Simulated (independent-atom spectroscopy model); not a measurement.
# X-ray reflectivity of V / SiO₂ / SrTiO₃

Model calculation of the specular X-ray reflectivity by Parratt recursion with Névot-Croce roughness and Henke factors; no beam divergence or background; θ is the grazing angle of incidence, not 2θ. Photon energy 8047.8 eV; layers from the top.

| layer | density (g/cm³) | thickness (nm) | roughness of its top (nm) |
| --- | --- | --- | --- |
| V | 5.39 | 37 | 0.69 |
| SiO₂ | 2.07 | 6.66 | 0.5 |
| SrTiO₃ | 5.12 | substrate | 0.98 |

```
θ (°)  log₁₀ R
 0.07    -0.02
 0.09    -0.02
 0.11    -0.03
 0.13    -0.04
 0.15    -0.04
 0.17    -0.05
 0.19    -0.06
 0.21    -0.07
 0.23    -0.09
 0.25    -0.10
 0.27    -0.13
 0.29    -0.17
 0.31    -0.25
 0.33    -0.53
 0.35    -0.81
 0.37    -0.77
 0.39    -1.37
 0.41    -1.44
 0.43    -1.13
 0.45    -1.37
 0.47    -2.19
 0.49    -1.87
 0.51    -1.58
 0.53    -1.72
 0.55    -2.25
 0.57    -2.50
 0.59    -2.16
 0.61    -2.10
 0.63    -2.28
 0.65    -2.53
 0.67    -2.67
 0.69    -2.71
 0.71    -2.68
 0.73    -2.59
 0.75    -2.60
 0.77    -2.82
 0.79    -3.32
 0.81    -3.24
 0.83    -2.81
 0.85    -2.71
```

The reflectivity stays below one half from 0.33° on. Away from its ends the grid shows 6 minima deeper than 0.02 in log₁₀ R, and log₁₀ R is -2.7 at 0.85°.
